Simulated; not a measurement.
MoS2 (fluorite, space group No. 225) at seven volumes, PBEsol (plane waves, PAW), scaled uniformly. One row is withheld.

```
V (Å³/atom)  P (GPa)
-----------  -------
14.771         17.78
15.258         10.92
15.745          5.01
16.232          0.00
16.719         -4.27
17.206             ?
17.693        -11.01
```

### Question
Fit the shown pressures and predict the withheld one.

### Answer
P = (3/2)B₀(x^(7/2) − x^(5/2))[1 + (3/4)(B′ − 4)(x − 1)] with x = (V₀/V)^(2/3). Least squares on the six rows gives V₀ = 16.233 Å³/atom, B₀ = 154 GPa, B′ = 4.30. At V = 17.206, x = 0.9619 and P = -7.91 GPa. The run itself gave -7.91 GPa.

Space group Fm-3m (fluorite). The cell is a constructed one: a structure type filled with these elements; neither database checked (COD, Materials Project) lists it. It is not the phase usual at ambient conditions (space group No. 160, 194). The cell was relaxed with PBEsol under the symmetry of its start; of distortions, only those at the zone centre were tested. No spin polarisation was allowed.

Potentials: the earlier of the program's two PAW sets. The files were generated under PBE; for other functionals the program regenerates the frozen cores, and for LDA and PBEsol the local potential too.
